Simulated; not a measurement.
Input:

Input:
```yaml
crystal:
  lattice:
    - [0.0, 2.2408431604, 2.2408431604]
    - [2.2408431604, 0.0, 2.2408431604]
    - [2.2408431604, 2.2408431604, 0.0]
  atoms:
    - { symbol: Nb, position: [0.0, 0.0, 0.0] }
    - { symbol: C, position: [0.5, 0.5, 0.5] }
kpoints:
  mp_grid: { grid: [33, 33, 33] }
hamiltonian:
  xc: r2scan
  pseudopotentials: { kind: paw }
scf:
  occupations: { method: fermi_dirac, width: 0.1 }
elastic: { mode: relaxed_ion, stencil: two_point, amplitude: 0.005, f_tol: 0.0005 }
```

Output (shortened):

```
Pseudopotential: Nb, paw, valence charge 13
Pseudopotential: C, paw, valence charge 4
Functional definition: r2SCAN
Crystal: 2 atoms, lattice volume = 22.504 Å³
Basis set: ecut = 500 eV, 537 PW (Γ), exchange–correlation on 96×96×96 points (64 copies of the dense FFT grid, shifted against one another)
Bands: 13, of which v1, the nominal top of the filled ones, is band 9 counted from 1 (8 counted from 0)
Symmetry: 48 space group operations
Space group: Fm-3m (ITA 225), of the structure as read, at distance tolerance 2.8e-5 Å
k-points: 969 of 35937
automatic band count: the SCF goes on with 17 bands, as 13 were too few: the levels above may hold too much charge
SCF 1 converged in 10 iterations: F = -4816.583582 eV  dr2 = 1.46e-15
Crystal: 2 atoms, lattice volume = 22.504 Å³
Bands: 17, of which v1, the nominal top of the filled ones, is band 9 counted from 1 (8 counted from 0)
SCF 2 converged in 2 iterations: F = -4816.583582 eV  dr2 = 3.60e-16
Crystal: 2 atoms, lattice volume = 22.392 Å³
Symmetry: 16 space group operations
k-points: 2601 of 35937
SCF 3 converged in 8 iterations: F = -4816.582308 eV  dr2 = 3.50e-14
Crystal: 2 atoms, lattice volume = 22.617 Å³
Basis set: ecut = 500 eV, 545 PW (Γ), exchange–correlation on 96×96×96 points (64 copies of the dense FFT grid, shifted against one another)
SCF 4 converged in 8 iterations: F = -4816.582488 eV  dr2 = 2.82e-15
Crystal: 2 atoms, lattice volume = 22.504 Å³
Symmetry: 8 space group operations
k-points: 4913 of 35937
SCF 5 converged in 8 iterations: F = -4816.583261 eV  dr2 = 1.98e-14
Crystal: 2 atoms, lattice volume = 22.504 Å³
SCF 6 converged in 7 iterations: F = -4816.583261 eV  dr2 = 1.34e-14
SCF converged after 2 iterations
Free energy (F): -4816.583582 eV
Harris-Foulkes:  -4816.583582 eV  (|F-HF|=9.09e-13)
Internal energy: -4816.560384 eV  (E = F + TS)
E sigma→0 (E₀):  -4816.571983 eV
Entropy (-TS):   -0.023197 eV (-11.599 meV/atom)
Fermi energy:    18.768542 eV
--- Per-component energies (eV) ---
  E_band       = -48.245807
  E_kinetic    = 483.409313
  E_local      = -703.514999  (includes V_loc(G=0)·N_el)
  E_nonlocal   = 143.033518
  E_hartree    = 213.619740
  E_xc         = -218.519623
  E_vxc        = -303.541025  (∫ρ·V_xc dr)
  E_paw        = -3189.671815  (= ΣΔE_a)
  E_vpaw       = -112.863667  (= ΣTr[D̂ρ^β])
  E_aug_tail   = 0.000009  (compensation charges beyond the density's cutoff)
  E_vtau       = 17.991564  (kinetic-family band-sum trace: ∫τ·v_τ [+ j·A + Jᵃ·Aᵃ] dr)
  E_ewald      = -1544.699323
  E_core_change = -0.217204  (= ΣΔE_core)
  E_smearing   = -0.023197  (= −TS)
  E_closure    = 0.000000  (closes the sum)
  Σ components = -4816.583582   (vs F -4816.583582, Δ=0.00e0)
--- Forces (eV/Å), atoms counted from 1 ---
  atom   1  Nb     0.00000000     0.00000000     0.00000000
  atom   2  C      0.00000000     0.00000000     0.00000000
  max |Σ_I F_I| component: 0.0 eV/Å
--- Stress (GPa, compression-positive) ---
        0.097171       0.000000       0.000000
        0.000000       0.097171       0.000000
        0.000000       0.000000       0.097171
  P = ⅓ Tr σ = 0.0972 GPa (0.972 kbar)
--- Band table (eV; the first three rows and the last of 969) ---
  k-point 0: bands = ["-38.9624", "-13.9432", "-13.9432", "-13.9432", "4.4689", "17.4368", "17.4368", "17.4368", "18.4028", "18.4028", "18.4028", "19.0736", "19.0736", "26.8284", "29.3758", "41.4442", "41.4442"]
  k-point 1: bands = ["-38.9614", "-13.9515", "-13.9439", "-13.9439", "4.4928", "17.2845", "17.4068", "17.4068", "18.1389", "18.1389", "18.5068", "19.4154", "19.4154", "26.8763", "29.4331", "41.2437", "41.3479"]
  k-point 2: bands = ["-38.9584", "-13.9762", "-13.9461", "-13.9461", "4.5641", "16.9365", "17.2197", "17.2197", "17.8900", "17.8900", "18.7146", "19.9946", "19.9946", "27.0152", "29.6016", "40.7268", "41.0610"]
  k-point 968: bands = ["-38.8142", "-14.4774", "-14.4529", "-14.2506", "6.6063", "13.7912", "14.1494", "14.1924", "20.2110", "20.4455", "22.0780", "24.0655", "24.2726", "32.2037", "32.4299", "33.1359", "36.3762"]
--- Elastic constants: 2 strain directions × 2 members + reference (group order 48) ---
  dense FFT box of the reference and of every strained cell: 24×24×24
  strains applied: 11, 23; error gains: componentwise 1.00 (the most a stress slope's error grows in a printed constant), spectral 1.73 (1 for all six strains …
  C = ∂σ_k/∂η_j (tension-positive GPa; Voigt order 11 22 33 23 13 12):
       674.171    129.631    129.631      0.000      0.000      0.000
       129.631    674.171    129.631      0.000      0.000      0.000
       129.631    129.631    674.171      0.000      0.000      0.000
         0.000      0.000      0.000    182.207      0.000      0.000
         0.000      0.000      0.000      0.000    182.207      0.000
         0.000      0.000      0.000      0.000      0.000    182.207
  reference stress σ⁰ (GPa):     -0.097     -0.097     -0.097      0.000      0.000      0.000
  moduli (Voigt/Reuss/Hill, GPa): K = 311.14/311.14/311.14   G = 218.23/209.99/214.11   E = 522.49   ν = 0.220
  mechanically stable: yes (min eigenvalue of sym C = 182.21 GPa)
  strain η (Voigt 11):  stress-route row diagonal C_11 = 674.17 GPa, energy-path curvature d²(F+E_count+ΔE)/dδ²/Ω₀ = 674.04 GPa
         δ    σ_11 (GPa)             F (eV)   n_scf  n_hpsi   n_pw
    -5.000e-3      -3.5625       -4816.5823077       8  769147    588   relax 0 steps, max|allowed force component| 0.0 eV/Å
     5.000e-3       3.1792       -4816.5824882       8  704499    588   relax 0 steps, max|allowed force component| 0.0 eV/Å
  strain η (Voigt 23):  stress-route row diagonal C_44 = 182.21 GPa, energy-path curvature d²(F+E_count+ΔE)/dδ²/Ω₀ = 182.25 GPa
         δ    σ_23 (GPa)             F (eV)   n_scf  n_hpsi   n_pw
    -5.000e-3      -0.9110       -4816.5832610       8  1482618    588   relax 0 steps, max|allowed force component| 0.0 eV/Å
     5.000e-3       0.9110       -4816.5832610       7  1221555    588   relax 0 steps, max|allowed force component| 0.0 eV/Å
```

Cost: around 6 core-minutes (rough) on shared cores.

The cell was relaxed with r²SCAN under the symmetry of its start; of distortions, only those at the zone centre were tested. The run is not spin-polarised. As this level gives no gap, shear constants depend on the k-mesh and smearing (Fermi–Dirac, 0.1 eV here). Scalar-relativistic: spin–orbit coupling is off unless named, which matters more the heavier the elements.

Potentials: the later of the program's two PAW sets.

The program is a plane-wave DFT code.
